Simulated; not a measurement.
NaF:
```
CELL_PARAMETERS angstrom
      0.00000     2.35053     2.35053
      2.35053     0.00000     2.35053
      2.35053     2.35053     0.00000
ATOMIC_POSITIONS crystal
  Na 0.00000 0.00000 0.00000
  F  0.50000 0.50000 0.50000
```

Relaxed with PBE.

Give charges and volumes of the independent atoms from Bader basins, PBE in a plane-wave PAW code.



```tsv
atom	Bader charge (e)	Bader volume (Å³)
Na1	+0.88	8.3
F2	-0.88	17.6
```

Space group Fm-3m (rock salt). The cell was relaxed with PBE under the symmetry of its start; phonons on a q-mesh show no instability.

Potentials: the later of the program's two PAW sets.
